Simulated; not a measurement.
Relaxed ZrSi2 (C49 type, space group Cmcm):

```
CELL_PARAMETERS angstrom
      1.84434    -7.42919     0.00000
      1.84434     7.42919     0.00000
      0.00000     0.00000     3.66679
ATOMIC_POSITIONS crystal
  Si 0.94827 0.05173 0.75000
  Si 0.05173 0.94827 0.25000
  Si 0.24981 0.75019 0.75000
  Si 0.75019 0.24981 0.25000
  Zr 0.60584 0.39416 0.75000
  Zr 0.39416 0.60584 0.25000
```

In each cell atom 4 (Si, nearest neighbour Si at 2.601 Å; its periodic images, 3.7 Å or more away, move with it) moves by s·(1.000, 0.000, 0.000) (along Cartesian x), the rest being held.

Method: r2SCAN (plane waves to 500 eV, PAW, scalar-relativistic). k mesh 11×11×10 (Γ-centred), Fermi-Dirac smearing 0.05 eV. The energy includes the smearing's −TS. Stress and pressure are positive under compression. With partly filled bands, energies and forces of such displacements shift with the k mesh and the smearing. F∥ is the force on the atom along that direction. F⊥ is the part of the force across the line. Relaxed ZrSi2 has the space group of a phase filed in the COD or a table of measured cells, and wasn't matched to it further. ZrSi2 is run without spin polarisation. ZrSi2 was relaxed with its symmetry unable to fall. The zero of ΔE is the undisplaced structure.

| s (Å) | ΔE (meV/cell) | P (GPa) | F∥ (eV/Å) | |F⊥| (eV/Å) |
|---|---|---|---|---|
| -0.520 | 782 | 4.8 | 3.413 | 1.002 |
| -0.416 | 475 | 3.1 | 2.521 | 0.633 |
| -0.312 | 254 | 1.8 | 1.738 | 0.349 |
| -0.208 | 109 | 0.8 | 1.077 | 0.146 |
| -0.104 | 27 | 0.2 | 0.515 | 0.026 |
| 0.000 | 0 | 0.0 | 0.000 | 0.014 |
| 0.104 | 27 | 0.2 | -0.515 | 0.026 |
| 0.208 | 109 | 0.8 | -1.077 | 0.146 |
| 0.312 | 254 | 1.8 | -1.738 | 0.349 |
| 0.416 | 475 | 3.1 | -2.521 | 0.633 |
| 0.520 | 782 | 4.8 | -3.413 | 1.002 |

Derived quantities:

```
Item                                                                                                                                                 Result
--------------------------------------------------------  -------------------------------------------------------------------------------------------------
Energy at s = 0.520 Å                                                                                                                          782 meV/cell
Force along the line at s = -0.520 Å                                                                                                              3.41 eV/Å
Symmetry of the curve                                                                                                         even: the same for both signs
Shape of the curve                                                                           a single well with its minimum at or next to zero displacement
Force constant k = d²E/ds² at s = 0 (finite differences)                                                                                         4.88 eV/Å²
Harmonic estimate at the end of the scan                  ½ks² = 660 meV/cell against the computed 782 meV/cell, so the well is stiffer than harmonic there
```

(A displaced cell: forces are minus the slopes of the energy, force constants its curvatures, and phonons follow from these.)
